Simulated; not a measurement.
## Property card for two-dimensional As

As:
```
As
1.0
    5.33241     0.00000     0.00000
    0.00000     5.33241     0.00000
    0.00000     0.00000    29.00000
As
4
Direct
  0.76125   0.50000   0.52618
  0.23875   0.50000   0.52618
  0.50000   0.76125   0.47382
  0.50000   0.23875   0.47382
```
Free-standing layer in the xy plane with vacuum along z and no interaction between images.

Method: the unnamed program at the r²SCAN+D4 level (PAW). Lattice and atoms are relaxed at this level; other levels are named.

Structure:

```json
{
  "In-plane lattice": "a = 5.332 Å",
  "distance_between_the_outermost_nuclei": "1.52 Å"
}
```

Electronic structure:

```json
{
  "band_gap": "0.22 eV (direct)",
  "valence_band_maximum": "at M",
  "conduction_band_minimum": "at M",
  "Ionisation potential (Kohn–Sham)": "5.18 eV",
  "Electron affinity (Kohn–Sham)": "4.97 eV",
  "Electron effective mass, in the valley at M": "0.013 mₑ",
  "Hole effective mass, in the valley at M": "band 1: 12 mₑ along the cell axes, far lighter along the diagonals; band 2: 0.013 mₑ (the two bands touch at M)",
  "Gap with spin–orbit coupling": "0.20 eV",
  "HSE06 gap on the r²SCAN+D4 cell": "0.56 eV",
  "HSE06 ionisation potential": "5.39 eV"
}
```

Space group P-4m2. The layer was typed in or built on a layer type; whether it exists free-standing was not checked. The r²SCAN+D4 relaxation kept the symmetry of its start; its stability against distortions is not shown here. Spin–orbit coupling is left out wherever it is not named.

Potentials: the later of the program's two PAW sets.
